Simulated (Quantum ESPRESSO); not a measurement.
## Calculated data, Si$_{3}$Ge$_{4}$P (made-up cell)

Computed with Quantum ESPRESSO 7.5. Calculation on a made-up crystal cell, not a measurement: periodic Kohn-Sham density functional theory in plane waves with PseudoDojo standard norm-conserving scalar-relativistic pseudopotentials, each functional with its own files (v0.5 for PBE, v0.4.1 for LDA and PBEsol), no spin polarisation, no spin-orbit coupling, atoms not relaxed, stress positive in tension, energies less a fixed whole-eV offset for each atom's element; levels are Kohn-Sham levels at fractions of this cell's reciprocal vectors, counted from the reference band (half the neutral cell's valence electrons, rounded up) at Gamma; error bars cover cutoff and k-mesh only, not smearing or the files; added strain carries the atoms with the cell, and shear is the tensor component; each bar is the largest change over components, and at least 0.002 eV, 0.002 eV per angstrom or 0.02 GPa; energies are for the whole cell, and the offsets were chosen from early runs and are not element reference energies.

```cif
# cell vector a (Å): 5.8849 0.0361 0.0154
# cell vector b (Å): 0.0361 5.8796 0.0720
# cell vector c (Å): 0.0154 0.0720 5.8539
data_Si3Ge4P
_symmetry_space_group_name_H-M 'P 1'
_symmetry_Int_Tables_number 1
_cell_length_a 5.8850
_cell_length_b 5.8802
_cell_length_c 5.8544
_cell_angle_alpha 88.593
_cell_angle_beta 89.695
_cell_angle_gamma 89.295
_cell_volume 202.51
loop_
_atom_site_label
_atom_site_type_symbol
_atom_site_fract_x
_atom_site_fract_y
_atom_site_fract_z
_atom_site_occupancy
Si1 Si 0.99466 0.99875 0.03126 1
Ge1 Ge 0.02458 0.52598 0.48398 1
Ge2 Ge 0.50501 0.02438 0.50706 1
P1 P 0.48686 0.51017 0.99207 1
Ge3 Ge 0.26536 0.24686 0.23050 1
Ge4 Ge 0.25918 0.74899 0.77317 1
Si2 Si 0.75943 0.25570 0.75497 1
Si3 Si 0.75421 0.75640 0.26415 1
_calc_lattice_type 'zincblende/diamond'
_calc_functional 'pbe'
_calc_cutoff 1061  # eV
_calc_fermi_dirac_smearing 0.1  # eV
_calc_scf_tolerance 1e-07  # eV
_calc_electrons_removed 0
_calc_k_mesh '6 x 6 x 6, shifted by half a step'
_calc_pressure -5.69  # GPa
_calc_stress_xx 5.554  # GPa
_calc_stress_yy 5.776  # GPa
_calc_stress_zz 5.739  # GPa
_calc_stress_yz 1.535  # GPa
_calc_stress_xz -1.779  # GPa
_calc_stress_xy 0.1588  # GPa
_calc_fermi_level 0.5395  # eV
_calc_reference_band 37
_calc_error_bar_stress 0.02  # GPa
_calc_error_bar_force 0.006705  # eV/angstrom
_calc_error_bar_next_band_up 0.002  # eV
_calc_error_bar_fermi_level 0.01136  # eV
_calc_error_bars_from 'tighter rerun of this cell'
```

Atoms:
| atoms element | atom site |
| --- | --- |
| Si | 1 |
| Ge | 2 |
| Ge | 3 |
| P | 4 |
| Ge | 5 |
| Ge | 6 |
| Si | 7 |
| Si | 8 |

Forces:
| site | x (eV/Å) | y (eV/Å) | z (eV/Å) |
| --- | --- | --- | --- |
| 1 | -0.1994 | 0.02048 | -0.9058 |
| 2 | -0.3598 | -0.9021 | 0.6752 |
| 3 | 0.5983 | -0.7792 | 0.4193 |
| 4 | 1.734 | -0.7449 | 0.519 |
| 5 | -0.7054 | 0.4309 | 0.2889 |
| 6 | -0.9184 | 1.179 | -0.8062 |
| 7 | 0.2757 | 0.3691 | 0.01712 |
| 8 | -0.4251 | 0.427 | -0.2074 |

Levels:
| level k point | next band up (eV) |
| --- | --- |
| Gamma | 0.4318 |
| (1/2,1/2,1/2) | -0.06795 |
| (0.15,0,0) | 0.6802 |
| (0,0.15,0) | 0.6272 |
| (0,0,0.15) | 0.6518 |
